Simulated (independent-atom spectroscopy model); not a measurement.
Calculated thin-foil intensities (RBEB ionisation, xraylib yields and rates) for an ideal detector. Only a fixed set of main lines is modelled (Kα, Kβ; from Sc Lℓ, Lη, Lα, Lβ1-4,6,15, Lγ1-3; from Gd Mα and Mβ, which are rough), and Siegbahn partners within 80 eV are merged at their weighted mean. Lines under 0.5 % are left out. Conditions: 100 keV beam, spectrum up to 20 keV.

Question: Every element of the compound shows at least one peak. Which elements are present, and in what ratio?

```csv
energy (keV),relative intensity
1.204,0.73
1.293,4.3
1.339,1.6
1.379,16.4
1.419,7.0
1.481,100.0
1.490,0.96
1.523,0.50
1.526,42.9
1.598,5.8
1.909,12.9
1.977,3.9
8.904,6.9
10.354,2.7
10.596,1.3
11.208,10.3
11.908,58.2
12.096,0.52
12.494,1.6
13.290,8.9
13.469,0.67
```

In this model the signal per atom, relative to the largest, is 0.634 for the peak at 1.379, 0.646 for the peak at 1.481, 1.00 for the peak at 1.909.

Answer: OsSe₂Br₁₂. Assignments: 1.204 Se Lℓ, 1.293 Br Lℓ, 1.339 Br Lη, 1.379 Se Lα1,2, 1.419 Se Lβ1, 1.481 Br Lα1,2, 1.490 Se Lβ3,4, 1.523 Br Lβ6, 1.526 Br Lβ1, 1.598 Br Lβ3,4, 1.909 Os Mα1,2, 1.977 Os Mβ, 8.904 Os Lα1,2, 10.354 Os Lβ1, 10.596 Os Lβ2,15, 11.208 Se Kα1,2, 11.908 Br Kα1,2, 12.096 Os Lγ1, 12.494 Se Kβ1,3, 13.290 Br Kβ1,3, 13.469 Br Kβ2. Intensity over signal per atom gives Se 16.4/0.634 ≈ 26, Br 100.0/0.646 ≈ 150, Os 12.9/1.00 ≈ 13, in the ratio 2 : 12 : 1.
